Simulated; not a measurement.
An input:

Input:
```yaml
crystal:
  lattice:
    - [1.6982435341, 0.9804813616, 6.5653217241]
    - [-1.6982435341, 0.9804813616, 6.5653217241]
    - [0.0, -1.9609627232, 6.5653217241]
  atoms:
    - { symbol: Zr, position: [0.9999273497, 0.9999273497, 0.9999273497] }
    - { symbol: Cl, position: [0.5797476483, 0.5797476483, 0.5797476483] }
    - { symbol: Cl, position: [0.7534320019, 0.7534320019, 0.7534320019] }
kpoints:
  mp_grid: { grid: [8, 8, 8] }
hamiltonian:
  xc: r2scan
  dispersion: d4
  pseudopotentials: { kind: paw }
scf:
  occupations: { method: fixed }
output:
  optics: { e_range: [0.0, 15.0], de: 0.05, sigma: 0.1, bands: { spectra_wanted_up_to: 12 eV } }
```

How many symmetry operations and irreducible k-points will the run report?

6 operations, 65 of 512 k-points.

With a cutoff of 500 eV, how many plane waves at Γ?

1679.

It took roughly 2.0 core-minutes on shared server cores.

Space group R3m. The first step of the workflow began from a Materials Project structure, measured or hypothetical; the Crystallography Open Database files this formula in space group No. 160, but the cells were not matched. Its standing as an ambient phase is unchecked. The r²SCAN+D4 relaxation kept the symmetry of its start; its stability against distortions is not shown here. No spin polarisation was allowed. Spin–orbit coupling is left out wherever it is not named.

Potentials: the later of the program's two PAW sets.

The program is a plane-wave DFT code.
